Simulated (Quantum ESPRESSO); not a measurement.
Quadrupole interaction in BaReH$_{9}$ (changed cell)

```xyz
22
Lattice="5.2775 0.0000 0.0000 -2.6387 4.5704 0.0000 0.0000 0.0000 9.4967" Properties=species:S:1:pos:R:3 pbc="T T T"
Ba     0.0000     0.0000     4.7483
Ba     0.0000     0.0000     0.0000
Re     2.6387     1.5235     7.1225
Re     0.0000     3.0470     2.3742
H      2.6387     0.3125     8.3290
H      0.0000     4.2580     1.1677
H      1.0488     2.4415     3.5806
H      1.5900     2.1290     5.9160
H      3.6875     2.1290     8.3290
H     -1.0488     2.4415     1.1677
H      0.0000     4.2580     3.5806
H      2.6387     0.3125     5.9160
H      1.5900     2.1290     8.3290
H      1.0488     2.4415     1.1677
H     -1.0488     2.4415     3.5806
H      3.6875     2.1290     5.9160
H      1.1896     0.6868     7.1225
H      1.4492     3.8836     2.3742
H      0.0000     1.3736     2.3742
H      2.6387     3.1968     7.1225
H      4.0879     0.6868     7.1225
H     -1.4492     3.8836     2.3742
```
The cell was made here from a computed Materials Project entry: strained by -2 % along the unique axis and by +1 % across it, atoms relaxed (PBE without dispersion, pw.x of a modified build of Quantum ESPRESSO, symmetry kept). The parent is BaReH9 in P6₃/mmc; whether this form has been observed was not checked. Stability against distortions was not tested. The run has no spin polarisation.

Convention: |Vzz| is the largest principal value, η_Q = (Vxx − Vyy)/Vzz, |C_Q| = |eQVzz/h|. Cores are frozen. Against all-electron runs on small test molecules, this scheme's |Vzz| missed by −3 to +1 % on H. Ba, Re had no test against all-electron runs. Spin–orbit coupling is left out, a limit on Ba, Re. Static lattice: thermal averaging is not included.

Quadrupole moments taken as inputs (sizes, barn, from the tables of PySCF and pymatgen): ¹³⁷Ba 0.245, ¹⁸⁷Re 2.07, ²H 0.00286.

Q: What do the calculations give at each independent site (field gradients by PBE PAW (JTH datasets; density from pw.x of Quantum ESPRESSO, gradients reconstructed from it by a script), 30 Ha, k-mesh 5×5×3 through Γ)?

A: 
```csv
site,site symmetry,Vzz (a.u.),η_Q,∣C_Q∣ (MHz)
"Ba (atoms 1, 2)",-3m,-0.282,0.00,16.2 (¹³⁷Ba)
"Re (atoms 3, 4)",-6m2,0.214,0.00,104 (¹⁸⁷Re)
"H1 (atoms 5, 6, 7, 8, 9, 10, …)",m,0.116,0.17,0.078 (²H)
"H2 (atoms 17, 18, 19, 20, 21, 22)",mm2,0.136,0.23,0.091 (²H)
```
